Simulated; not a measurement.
KNbO$_{3}$:
```yaml
crystal:
  lattice:
    - [3.99622, 0.00000, 0.00000]
    - [0.00000, 3.99622, 0.00000]
    - [0.00000, 0.00000, 3.99622]
  atoms:
    - { symbol: K, position: [0.00000, 0.00000, 0.00000] }
    - { symbol: Nb, position: [0.50000, 0.50000, 0.50000] }
    - { symbol: O, position: [0.00000, 0.50000, 0.50000] }
    - { symbol: O, position: [0.50000, 0.50000, 0.00000] }
    - { symbol: O, position: [0.50000, 0.00000, 0.50000] }
```

Relaxed with r²SCAN.

### Question
Decompose the optical modes at the zone centre into irreducible representations, and say which are infrared and Raman allowed.

### Answer
Point group m-3m: Γ_opt = 3T1u + T2u. Infrared: T1u. Raman: none.

### Question
Assign frequencies (DFPT, r²SCAN (plane waves, PAW); without the LO–TO term).

### Answer
T1u 218i, T1u 192, T2u 259, T1u 489 cm⁻¹.

Space group Pm-3m (cubic perovskite). This is a known high-temperature phase of the composition, computed here at zero pressure and temperature. The cell was relaxed with r²SCAN under the symmetry of its start. At this level the phase is dynamically unstable (imaginary phonons). The run is not spin-polarised.

Potentials: the later of the program's two PAW sets.
